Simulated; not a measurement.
MoSe$_{2}$:
```
MoSe2
1.0
    1.64131     0.94761     6.33031
   -1.64131     0.94761     6.33031
    0.00000    -1.89523     6.33031
Mo Se
1 2
Direct
  0.33318   0.33318   0.33318
  0.57859   0.57859   0.57859
  0.75456   0.75456   0.75456
```

Tensor components refer to the Cartesian frame of this cell.

Task: Give the high-frequency dielectric tensor and the Born effective charge tensors of the independent atoms from DFPT, PBE+D3(BJ) (plane waves, PAW).

Result: 
ε∞:
```
17.3  0.00  0.00
0.00  17.3  0.00
0.00  0.00  9.19
```
Z* of atom 1 (Mo), rows: field, columns: displacement, in e:
```
-1.76   0.00   0.00
 0.00  -1.76   0.00
 0.00   0.00  -1.19
```
Z* of atom 2 (Se), rows: field, columns: displacement, in e:
```
0.90  0.00  0.00
0.00  0.90  0.00
0.00  0.00  0.67
```
Z* of atom 3 (Se), rows: field, columns: displacement, in e:
```
0.86  0.00  0.00
0.00  0.86  0.00
0.00  0.00  0.52
```

Static charges for comparison (Bader): Mo1 +0.96, Se2 -0.48, Se3 -0.48 e. Born charges measure polarisation by displacement and can exceed these by far.

Space group R3m. The first step of the workflow began from a Materials Project structure, measured or hypothetical; the Crystallography Open Database copy checked does not list it. It is not the phase usual at ambient conditions (space group No. 194). The PBE+D3(BJ) relaxation kept the symmetry of its start; its stability against distortions is not shown here. The run is not spin-polarised. Spin–orbit coupling is left out wherever it is not named.

Potentials: the later of the program's two PAW sets.
